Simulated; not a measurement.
# Relaxation of Zr$_{2}$Tl$_{5}$In

These are results of DFT PBE, scalar-relativistic, plane waves, PAW, not measurements. Settings: 420 eV cutoff, 8×8×6 k-mesh, Gaussian smearing of 0.10 eV, no spin polarisation.

What was changed: 5 of 6 In sites taken by Tl, cell and atoms relaxed.

Spin–orbit coupling is left out, which can shift energies with elements as heavy as these.

Command:

```bash
dft run input.yaml --threads 1 --pin off --max-ram 2560MiB --backend cpu --events-out ev --progress --plain --runs-dir out
```

Input:

```yaml
crystal:
  lattice:
    - [2.1929913078, 2.1929913078, 5.1231599282]
    - [2.1929913078, 2.1929913078, -5.1231599282]
    - [-4.3859826156, 4.3859826156, 0.0]
  atoms:
    - { symbol: Zr, position: [0.0, 0.0, 0.0] }
    - { symbol: Zr, position: [0.5, 0.5, 0.5] }
    - { symbol: Tl, position: [0.5, 0.0, 0.75] }
    - { symbol: Tl, position: [0.0, 0.5, 0.25] }
    - { symbol: Tl, position: [0.5, 0.0, 0.25] }
    - { symbol: Tl, position: [0.0, 0.5, 0.75] }
    - { symbol: Tl, position: [0.5, 0.5, 0.0] }
    - { symbol: In, position: [0.0, 0.0, 0.5] }
basis:
  ecutwfc: 420
kpoints:
  mp_grid: { grid: [8, 8, 6] }
hamiltonian:
  xc: pbe
scf:
  occupations: { method: gaussian, width: 0.1 }
output:
  forces: true
  stress: true
  eigenvalues: true
  write_density: true
  write_potential: true
  elf: true
  volumetric_format: npy
relax:
  adjacent_minimum: "off"
  f_tol: 0.015
  max_steps: 60
  cell: { stress_tol: 0.15 }
```

F is the free energy. Steps run on the plane waves of an earlier cell, but the last one, and at times one on the way, on a freshly chosen basis, so a repeated geometry can differ a little in energy.

Steps:

```
step F − F(1) (eV) largest force component (eV/Å) V (Å³/atom) P (GPa)
   1         0.0000                           0.050       24.638     0.10
   2        -0.0005                           0.050       24.700    -0.08
   3        -0.0018                           0.002       24.670    -0.01
   4        -0.0018                           0.002       24.670    -0.01
```

Relaxed structure:

```xyz
8
Lattice="2.1953 2.1953 5.1099 2.1953 2.1953 -5.1099 -4.3984 4.3984 0.0000" Properties=species:S:1:pos:R:3 pbc="T T T"
Zr    0.0000    0.0000    0.0000
Zr   -0.0039    4.3944    0.0000
Tl   -2.1957    4.3909    2.5550
Tl   -0.0075    2.2027   -2.5550
Tl   -0.0075    2.2027    2.5550
Tl   -2.1957    4.3909   -2.5550
Tl    2.1953    2.1953    0.0000
In   -2.1992    2.1992    0.0000
```

The structure is orthorhombic, space group Cmmm (No. 65). The conventional cell has a = 6.209 Å, b = 10.220 Å, c = 6.220 Å, α = 90.00°, β = 90.00°, γ = 90.00°. Zr (site symmetry mmm) has 10 Tl at 3.10 to 3.37 Å and 2 In at 3.11 Å as nearest neighbours. Around Zr (site symmetry mmm) lie 2 In at 3.10 Å and 10 Tl at 3.11 to 3.37 Å. Tl (site symmetry 2) is surrounded by 6 Tl at 3.09 to 3.37 Å and 4 Zr at 3.37 Å and 2 In at 3.37 Å. Tl (site symmetry mmm) has 4 Zr at 3.10 to 3.11 Å and 8 Tl at 3.37 Å as nearest neighbours. Around In (site symmetry mmm) lie 4 Zr at 3.10 to 3.11 Å and 8 Tl at 3.37 Å.

The run converged. It took 3.8 min on 1 thread of Arm Neoverse V2 (shared host), peak memory 0.96 GiB.